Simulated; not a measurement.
Cu:
```
Cu
1.0
    3.96246     0.00000     0.00000
   -1.98123     3.43159     0.00000
    0.00000     0.00000    26.00000
Cu
2
Cartesian
  0.00000   2.28773  13.00000
  1.98123   1.14386  13.00000
```
Free-standing layer in the xy plane with vacuum along z and no interaction between images.

Relaxed with PBE.

**Question.** Decompose the optical modes at Γ and say which are infrared and Raman allowed.

**Answer.** Point group 6/mmm: B1g + E2g. Infrared: none. Raman: E2g.

**Question.** Assign frequencies (DFPT, plane-wave PAW PBE).

**Answer.** B1g 69i, E2g 271 cm⁻¹.

Space group P6/mmm (flat honeycomb-type). The layer was typed in or built on a layer type; whether it exists free-standing was not checked. It is flat by the symmetry kept. The cell was relaxed with PBE under the symmetry of its start. At this level the flat layer is dynamically unstable (imaginary phonons). No spin polarisation was allowed. As this level gives no gap, phonon frequencies hold no LO–TO term and depend on the k-mesh and smearing (Fermi–Dirac, 0.1 eV here).

Potentials: the later of the program's two PAW sets.
